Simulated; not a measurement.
The calculation used an electronic-structure code, DFT PBE, scalar-relativistic, plane waves, PAW. All cells share a 420 eV cutoff and Γ-centred k meshes spaced at most 0.3 Å⁻¹ (0.19 for metals, 2π included).

All energies are static (0 K, no zero-point motion). Larger cells and other orderings weren't all tried, so the list isn't exhaustive. For metals, differences of a few meV/atom aren't resolved. No run is spin-polarised.

3 distinct structures were compared, and only named types are asked about.

Q: Which is lower for AgS₃, the Cu3Au (L1_2) or the A15 structure, and by how much?

A: The A15 structure, by 9 meV/atom. It takes 17.6 Å³/atom against 17.7.

Time and hardware: 5 of the runs behind this (PBE cell relaxation) needed 13 s to 1.8 min of wall time each (median 41 s), on 1 to 2 threads of Arm Neoverse V2 or Intel Xeon Platinum 8375C (Ice Lake), where recorded. Some shared hosts; development build.
